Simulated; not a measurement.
The current through a thin insulator falls as exp(−2kd), with k the slowest decay constant of states in the gap.

The reference row is sapphire. The Fermi level is put at mid-gap. Of the planes computed for each crystal, the one with the slowest decay is listed. Wanted: the thickness for 6 decades of attenuation, and how many decades a 2.0 nm film gains over the reference.

Levels of theory (unnamed code with an older set of its potentials): plane, in the cell as filed, gap, decay constant k, slowest state: r²SCAN, complex band structure, on cells taken as filed or relaxed beforehand.

Whether these are the forms stable at ambient conditions was not checked: LaAgSO (P4/nmm, tP8); CaZn2P2 (P-3m1, hP5); LiH2OCl (Cmcm, oS40); BaBrF (P4/nmm, tP6); KPH2O4 (Fdd2, oF64). Cells under pressure at the level used (negative: too large): LiH2OCl (Cmcm, oS40) −3 GPa, sapphire −7 GPa. Spin–orbit coupling is left out unless named; no shift is given for LaAgSO (P4/nmm, tP8), BaBrF (P4/nmm, tP6).

| crystal | plane, in the cell as filed | gap on the mesh (eV) | k at mid-gap (1/Å) | planes computed | slowest state |
|---|---|---|---|---|---|
| LaAgSO (P4/nmm, tP8) | (100) | 1.75 | 0.182 | 2 | at Γ |
| CaZn2P2 (P-3m1, hP5) | (100) | 1.11 | 0.111 | 2 | at Γ |
| LiH2OCl (Cmcm, oS40) | (001) | 5.97 | 0.409 | 1 | at Γ |
| BaBrF (P4/nmm, tP6) | (110) | 5.39 | 0.350 | 3 | at Γ |
| KPH2O4 (Fdd2, oF64) | (010) | 6.39 | 0.523 | 2 | at Γ |
| sapphire (α-Al2O3), reference | (100) | 6.76 | 0.394 | 1 | at Γ |

Working rules: decades per nm = 2k × 10 Å/ln 10 = 8.686 k; thickness = 6/(decades per nm); extra decades of a 2.0 nm film = 2.0 × (row − reference).

Q: From the table, find decades per nm, thickness and decades beyond the reference for LaAgSO (P4/nmm, tP8).

A: 
1. decades per nm: 8.686 × 0.182 = 1.581
2. thickness: 6/1.581 = 3.80 nm
3. decades beyond the reference: 2.0 × (1.581 − 3.422) = −3.7

Q: Which order results for decades per nm (highest first)?

A: The same steps for every row:

| crystal | decades per nm | thickness (nm) | decades beyond the reference |
|---|---|---|---|
| LaAgSO (P4/nmm, tP8) | 1.581 | 3.80 | −3.7 |
| CaZn2P2 (P-3m1, hP5) | 0.964 | 6.22 | −4.9 |
| LiH2OCl (Cmcm, oS40) | 3.553 | 1.69 | 0.3 |
| BaBrF (P4/nmm, tP6) | 3.040 | 1.97 | −0.8 |
| KPH2O4 (Fdd2, oF64) | 4.543 | 1.32 | 2.2 |
| sapphire (α-Al2O3), reference | 3.422 | 1.75 | 0.0 |

Ranking by decades per nm, highest first: KPH2O4 (Fdd2, oF64) (4.543 ± 0.27), LiH2OCl (Cmcm, oS40) (3.553 ± 0.21) ≈ sapphire (3.422 ± 0.21), BaBrF (P4/nmm, tP6) (3.040 ± 0.18), LaAgSO (P4/nmm, tP8) (1.581 ± 0.095), CaZn2P2 (P-3m1, hP5) (0.964 ± 0.058). The ± follows from allowances picked for this note (decay constant k 6 %), carried to first order and added in quadrature; ≈ joins neighbours closer than their two ± added in quadrature. 1 of the 5 others clearly beat the reference on this figure.

Q: How does decay constant k go with gap in this set, and what is the usual reason?

A: Decay constant k rises with gap in these rows (rank correlation 0.83 over 6 rows). The usual reason: in a two-band picture k at mid-gap grows as the square root of gap times mass.

The gaps are the functional's own, as a rule smaller than measured ones, and k shrinks with them; planes not computed could decay more slowly; interface matching and symmetry filtering by the electrodes are not included. Where several phases of a formula are at hand, those over 0.1 eV/atom above the lowest were not drawn (by r²SCAN where it compared them, else by the largest value; a layered or molecular lowest phase counts only with a dispersion term); other phases could lie lower still. Crystals of Pb, Bi, Tl or Hg, those whose gap spin–orbit coupling moves by over 0.3 eV, and those of Te, I or Sb with no such test at hand were not drawn. The rows are a sample and no shortlist: familiar crystals first, some related and some not, whatever their agreement with measurement; tables with many equal figures were not kept. Limits of the draw: gap over 1 eV, no layered crystals, primitive or conventional cells alone; no unfamiliar magnets, and cubic perovskites only if shown or known to be stable. As a rule kept out of such tables: 4f compounds, open-shell compounds run without a Hubbard term, cells found unstable in the tests at hand, cells close to a higher symmetry, and runs set to a pressure or over 12 % in volume from the crystal's fullest run.
